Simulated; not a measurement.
TaNO:
```yaml
crystal:
  lattice:
    - [4.97142, 0.00000, 0.00000]
    - [0.00000, 5.03484, 0.00000]
    - [-0.86818, 0.00000, 5.11293]
  atoms:
    - { symbol: Ta, position: [0.29302, 0.45473, 0.71610] }
    - { symbol: Ta, position: [0.70698, 0.54527, 0.28390] }
    - { symbol: Ta, position: [0.70698, 0.95473, 0.78390] }
    - { symbol: Ta, position: [0.29302, 0.04527, 0.21610] }
    - { symbol: N, position: [0.44435, 0.74401, 0.97887] }
    - { symbol: N, position: [0.55565, 0.25599, 0.02113] }
    - { symbol: N, position: [0.55565, 0.24401, 0.52113] }
    - { symbol: N, position: [0.44435, 0.75599, 0.47887] }
    - { symbol: O, position: [0.06217, 0.32583, 0.34691] }
    - { symbol: O, position: [0.93783, 0.67417, 0.65309] }
    - { symbol: O, position: [0.93783, 0.82583, 0.15309] }
    - { symbol: O, position: [0.06217, 0.17417, 0.84691] }
```

Relaxed with r²SCAN. Special points in fractions of this cell's reciprocal vectors: Γ (0.000, 0.000, 0.000); Z (0.000, 0.500, 0.000); D (0.000, 0.500, 0.500); B (0.000, 0.000, 0.500); A (-0.500, 0.000, 0.500); E (-0.500, 0.500, 0.500); C2 (-0.500, 0.500, 0.000); Y2 (-0.500, 0.000, 0.000).

Problem. List the band energies nearest the valence-band maximum at these points for plane-wave PAW r²SCAN.

Solution. In eV from the valence-band maximum; about four levels below and three above (degenerate sets whole), none deeper than 8.9 eV; points with the same levels are listed once.

```csv
k,below,above
Γ,-0.75 -0.75 -0.27 -0.02,2.56 3.19 3.49
Z,-0.79 -0.79 -0.05 -0.05,3.12 3.12 3.99 3.99
D,-1.29 -1.29 -0.63 -0.63,3.23 3.23 3.58 3.58
B,-0.97 -0.97 -0.07 -0.07,3.17 3.17 3.72 3.72
A,-1.18 -1.18 -0.34 -0.34,2.85 2.85 4.20 4.20
E,-1.58 -1.58 -0.93 -0.93,3.01 3.01 3.31 3.31
C2,-1.45 -1.45 -0.16 -0.16,3.18 3.18 3.55 3.55
Y2,-1.13 -0.67 -0.44 -0.24,2.34 3.09 3.38
```

Space group P2_1/c. The first step of the workflow began from a Materials Project structure, measured or hypothetical; the Crystallography Open Database files this formula in space group No. 14, but the cells were not matched. Its standing as an ambient phase is unchecked. The r²SCAN relaxation kept the symmetry of its start; its stability against distortions is not shown here. The run is not spin-polarised. Scalar-relativistic: spin–orbit coupling is off unless named, which matters more the heavier the elements.

Potentials: the later of the program's two PAW sets.
